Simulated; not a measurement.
Theory: DFT PBE, scalar-relativistic, plane waves, PAW. All cells share a 420 eV cutoff and Γ-centred k meshes spaced about 0.3 Å⁻¹ or finer (0.25 for metals, 2π included). No spin polarisation in the final relaxations.

All energies are static (0 K, no zero-point motion). All come from trial cells, and lower structures may exist.

**Question.** Order these relaxed structures of Rb₂PbO₂ by energy, lowest first, with the energy over the lowest of them.
A. Space group P6_3/mmc (No. 194), hexagonal, a = 3.814 Å, c = 23.614 Å. Around Rb lie 3 O at 2.66 Å and 3 Pb at 3.74 Å; Pb has 6 O at 2.68 Å and 6 Rb at 3.74 Å; O has 3 Rb at 2.66 Å, 3 Pb at 2.68 Å and 1 O at 3.04 Å.
B. Space group P6_3mc (No. 186), hexagonal, a = 4.444 Å, c = 16.081 Å. Rb on its first site is surrounded by 3 O at 2.66 Å and 3 Pb at 3.82 Å; Rb on its second site has 3 O at 2.95 Å and 3 Pb at 3.46 Å; around Pb lie 1 O at 2.12 Å, 3 O at 2.71 Å, 3 Rb at 3.46 Å and 3 Rb at 3.82 Å; O on its first site has 3 Pb at 2.71 Å and 3 Rb at 2.95 Å; 1 more site not described.

**Answer.** B (0 meV/atom), A (49 meV/atom). Forms: B P6_3mc; A P6_3/mmc. Counting O atoms around Pb and Rb (those within 1.25 times the shortest such distance or 1.15 times the sum of covalent radii; the shortest distance is added where it is long for a bond): B has Rb 3, Pb 1; A has Rb 3, Pb 6 from 2.7 Å.

Weakly bound directions are ill-defined at this level, which has no dispersion term (P6_3/mmc), and this can change margins and order among such cells. Spin–orbit coupling, which can matter for Pb, is left out. With atoms moved at random, P6_3mc (by 139 meV/atom) fell into a lower structure. Without a clear test, and held by symmetry: P6_3/mmc. Some candidate types were left out of the draw beforehand, so a known form may be missing.

Cost: 4 of the runs behind this (inputs of 10 atoms; 1 unconverged or failed) lasted 44 s to 5.4 min of wall time each, on one thread of Arm Neoverse V2. Launch command: `dft run input.yaml --threads 1 --pin off --max-ram 2560MiB --backend cpu --events-out ev --progress --plain --runs-dir out`. The hosts were shared, and the program was a development build.
